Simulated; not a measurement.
Input file:

```yaml
crystal:
  lattice:
    - [4.3442110476, 0.0044599489, 0.11410404]
    - [0.0027622632, 2.553753362, 0.0135104755]
    - [0.1243721242, 0.0237770237, 4.6867209159]
  atoms:
    - { symbol: Mo, position: [0.749003576, 0.0023949564, 0.1726503488] }
    - { symbol: Mo, position: [0.2473979747, 0.0090350188, 0.8243453896] }
    - { symbol: Rh, position: [0.7532247903, 0.5018318674, 0.6714644344] }
    - { symbol: Rh, position: [0.250373659, 0.4867381574, 0.3315398273] }
basis:
  ecutwfc: 420
kpoints:
  mp_grid: { grid: [8, 14, 8] }
hamiltonian:
  xc: pbesol
scf:
  occupations: { method: gaussian, width: 0.1 }
output:
  forces: true
  stress: true
  eigenvalues: true
  populations: true
```

Run as
```bash
dft run input.yaml --threads 1 --pin off --max-ram 1331MiB --backend cpu --events-out ev --progress --plain --runs-dir out
```

These are results of DFT PBEsol, scalar-relativistic, plane waves, PAW, not measurements.

From the run's log, abridged:

```
Pseudopotentials: kind: paw
Pseudopotential: Mo, paw, valence charge 14, recommended cutoff 420 eV (normal)
Pseudopotential: Rh, paw, valence charge 17, recommended cutoff 420 eV (normal)
Functional definition: PBEsol
Crystal: 4 atoms, lattice volume = 51.957 Å³
Basis set: ecut = 420 eV, 1023 PW (Γ), exchange–correlation on 60×36×64 points (8 copies of the dense FFT grid, shifted against one another)
Bands: 38, of which v1, the nominal top of the filled ones, is band 31 counted from 1 (30 counted from 0)
Symmetry: 1 space group operations
Space group: P1 (ITA 1), of the structure as read, at distance tolerance 3.7e-5 Å
k-points: 452 of 896 (time reversal used)
Initial density: superposition of atomic densities (neutral atoms: chi_scale 0, normalization atom), corrected by the library's trained network
Initial wavefunctions: pseudopotential atomic-orbital guess
Functional: x = pbesol(κ = 0.804, μ = 0.12345679), c = pbesol(β = 0.046)
SCF iter   1: F=—  HF=-22472.584251 eV  |F-HF|=—  |Δ(HF+E_count)|=         —  Δρ=1.61e-2  dr2=1.44e-1  ethr=1.77e-3  ⟨swp⟩=5.6  Hψ=61254  notcnv=0  defer=1
SCF iter   2: F=—  HF=-22472.569893 eV  |F-HF|=—  |Δ(HF+E_count)|=   1.44e-2  Δρ=7.33e-3  dr2=2.97e-2  ethr=2.32e-4  ⟨swp⟩=1.0  Hψ=20792  notcnv=0  defer=1
SCF iter   3: F=—  HF=-22472.566723 eV  |F-HF|=—  |Δ(HF+E_count)|=   3.17e-3  Δρ=1.21e-3  dr2=5.40e-4  ethr=4.80e-5  ⟨swp⟩=2.2  Hψ=21190  notcnv=0  defer=1
SCF iter   4: F=—  HF=-22472.566682 eV  |F-HF|=—  |Δ(HF+E_count)|=   4.13e-5  Δρ=1.56e-4  dr2=2.07e-5  ethr=8.71e-7  ⟨swp⟩=2.5  Hψ=29173  notcnv=0  defer=1
SCF iter   5: F=—  HF=-22472.566667 eV  |F-HF|=—  |Δ(HF+E_count)|=   1.44e-5  Δρ=4.35e-5  dr2=7.90e-7  ethr=3.35e-8  ⟨swp⟩=2.1  Hψ=29401  notcnv=0  defer=1
SCF iter   6: F=-22472.566667 eV  HF=-22472.566667 eV  |F-HF|=1.23e-8  |Δ(HF+E_count)|=   1.23e-7  Δρ=7.08e-6  dr2=2.43e-8  ethr=1.61e-10  ⟨swp⟩=7.8  Hψ=66329  notcnv=0
SCF 1 converged in 6 iterations: F = -22472.566667 eV  dr2 = 2.43e-8
SCF converged after 6 iterations
Free energy (F): -22472.566667 eV
Harris-Foulkes:  -22472.566667 eV  (|F-HF|=1.23e-8)
Internal energy: -22472.554187 eV  (E = F + TS)
E sigma→0 (E₀):  -22472.560427 eV
Entropy (-TS):   -0.012480 eV (-3.120 meV/atom)
Fermi energy:    24.688819 eV
--- Per-component energies (eV) ---
  E_band       = -102.491864
  E_kinetic    = 2050.882115
  E_local      = -4394.039795  (includes V_loc(G=0)·N_el)
  E_nonlocal   = 1002.813864
  E_hartree    = 1548.735600
  E_xc         = -814.441196
  E_vxc        = -1024.097836  (∫ρ·V_xc dr)
  E_paw        = -13336.688653  (= ΣΔE_a)
  E_vpaw       = -835.519748  (= ΣTr[D̂ρ^β])
  E_aug_tail   = 0.001751  (compensation charges beyond the density's cutoff)
  E_ewald      = -8530.788871
  E_core_change = 0.970998  (= ΣΔE_core)
  E_smearing   = -0.012480  (= −TS)
--- Forces (eV/Å), atoms counted from 1 ---
  atom   1  Mo     0.26227863    -0.12641271    -0.24945398
  atom   2  Mo     0.04003171    -0.37084841     0.63956555
  atom   3  Rh    -0.29522942     0.10704845    -0.01173294
  atom   4  Rh    -0.00708302     0.39021110    -0.37837940
--- Stress (GPa, compression-positive) ---
       24.799513      -0.629401      -9.586177
       -0.629400      53.642973      -1.745168
       -9.586175      -1.745169      27.347870
  P = ⅓ Tr σ = 35.2635 GPa (352.635 kbar)
--- Band table (eV; the first three rows and the last of 452) ---
  k-point 0: bands = ["-54.0506", "-54.0082", "-36.0611", "-35.9314", "-22.1609", "-22.0688", "-21.9674", "-21.8687", "-21.6357", "-21.5983", "-10.4647", "-10.2980", "-10.0242", "-9.7815", "-9.3099", "-9.2230", "16.7311", "18.2862", "18.3366", "18.7937", "19.1912", "21.6681", "21.7770", "22.3000", "22.4475", "22.5916", "22.6484", "23.2038", "23.3042", "23.6535", "23.7512", "24.3325", "26.0738", "26.9642", "27.7630", "28.0457", "28.4741", "28.7321"]
  k-point 1: bands = ["-54.0505", "-54.0083", "-36.0616", "-35.9316", "-22.1598", "-22.0661", "-21.9655", "-21.8692", "-21.6355", "-21.5984", "-10.4650", "-10.3020", "-10.0331", "-9.7831", "-9.3108", "-9.2229", "16.8866", "18.3463", "18.4506", "18.9110", "19.2136", "21.4473", "21.9384", "22.3325", "22.4538", "22.5461", "22.7351", "23.1452", "23.2873", "23.5506", "23.6238", "24.1807", "25.2311", "27.7231", "27.9020", "28.0298", "28.2893", "28.7381"]
  k-point 2: bands = ["-54.0502", "-54.0084", "-36.0628", "-35.9319", "-22.1570", "-22.0594", "-21.9609", "-21.8705", "-21.6349", "-21.5988", "-10.4655", "-10.3115", "-10.0550", "-9.7866", "-9.3127", "-9.2228", "17.3233", "18.5119", "18.7317", "19.2343", "19.2795", "21.1218", "22.0313", "22.3479", "22.4472", "22.4881", "22.7522", "22.9827", "23.0911", "23.3897", "23.5799", "23.7549", "24.5591", "27.2025", "27.3784", "27.7768", "27.8480", "28.7803"]
  k-point 451: bands = ["-53.9627", "-53.9487", "-35.7774", "-35.7392", "-22.2929", "-22.2768", "-22.0712", "-22.0311", "-21.8507", "-21.7910", "-10.9434", "-10.9063", "-10.2559", "-10.1695", "-9.7447", "-9.6198", "18.3219", "18.3304", "18.3578", "18.4193", "19.7479", "19.7771", "19.9862", "20.0202", "23.1202", "23.3995", "24.8901", "25.1928", "25.4055", "25.5250", "26.4562", "26.6638", "26.7200", "26.8910", "28.2788", "28.6053", "29.1601", "29.4934"]
--- Löwdin populations: 4 sites ---
  site symbol q [e]
     0     Mo     13.9985
     1     Mo     14.0002
     2     Rh     16.8349
     3     Rh     16.8330
  spilling = 0.005378 (of n_electrons = 62.000000)
```

The run converged.

The PBEsol single point behind this (4 atoms in its input) needed 57 s of wall time on one thread (processor not recorded). The program was a development build.
